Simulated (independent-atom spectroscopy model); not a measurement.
**Tb₂Si₅Rh₃: electron backscattering and penetration**

Material: Tb₂Si₅Rh₃, density 7.811 g/cm³ (from a DFT-relaxed cell). Monte Carlo simulation with 6000 electron tracks, free-atom Dirac elastic cross sections and the Joy-Luo stopping power; no straggling, secondaries or channelling.

Beam tilt 70° from the normal.

| beam (keV) | backscatter coefficient | mean exit energy / beam energy | depth holding 99 % of tracks (nm) | median deposition depth (nm) | radius holding 90 % of exits (nm) |
| --- | --- | --- | --- | --- | --- |
| 5 | 0.62 | 0.80 | 120 | 26 | 69 |
| 10 | 0.63 | 0.82 | 340 | 81 | 200 |
| 50 | 0.65 | 0.85 | 4600 | 1200 | 2600 |

Run: 1.2 s of CPU time on 1 thread of Intel(R) Xeon(R) Processor @ 2.60GHz (shared host), peak memory 0.87 GiB.
